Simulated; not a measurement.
PbS (rock salt)

```yaml
crystal:
  lattice:
    - [0.00000, 3.00453, 3.00453]
    - [3.00453, 0.00000, 3.00453]
    - [3.00453, 3.00453, 0.00000]
  atoms:
    - { symbol: Pb, position: [0.00000, 0.00000, 0.00000] }
    - { symbol: S, position: [0.50000, 0.50000, 0.50000] }
```

The slice is a {110} plane (indices of the conventional cell) through the point (0.500, 0.500, 0.500) (fractional), spanned by u = [100] and v = [1 -1 -1] in vectors of this cell: u (4.25 Å) and v (6.01 Å, at 90° to u). It covers one period; positions are fractions (u, v).

Level of theory: PBE (plane waves to 420 eV, PAW, scalar-relativistic). k mesh 10×10×10. Inside the PAW spheres the values are not all-electron values, and peaks at nuclei hang on which shells count as valence. PbS was relaxed with its symmetry unable to fall. Spin-orbit coupling is left out, though Pb is heavy. The relaxation of PbS began in Pnma and ended in this group.

**Question.** Around which element is the density of the highest valence band (whole band, smooth part) largest on this plane?

**Answer.** S. Mean over a disc round each atom, of radius 0.45 times the shortest bond: S 0.133, Pb 0.043 e/Å³.

**Question.** Predict the map of the density of the lowest conduction band (whole band as if filled, smooth part) on the slice.

**Answer.** 
```
|%%@@%%--..............--%%@@|
|@@%%==::..............::==%%|
|==--::..................::--|
|............................|
|::::::::..............::::::|
|--------::::......::::------|
|----++++--::......::--++++--|
|    --++==--::..::--==++--  |
|--::  ==++--::..::--++==  ::|
|  --  --++--::..::--++--  --|
|--::  ==++--::..::--++==  ::|
|    --++==--::..::--==++--  |
|----++++--::......::--++++--|
|--------::::......::::------|
|::::::::..............::::::|
|............................|
|==--::..................::--|
|@@%%==::..............::==%%|
|%%@@%%--..............--%%@@|
|--%%@@==..............==@@%%|
```
Scale: ten equal steps from 0.002 (start of ' ') to 0.127 (end of '@'), in the order ' .:-=+*#%@'. Values: density of the lowest conduction band (whole band as if filled, smooth part) in e/Å³. The map has 14 points along u (two characters each, u = 0 at the left) and 20 along v (v = 0 in the bottom row).
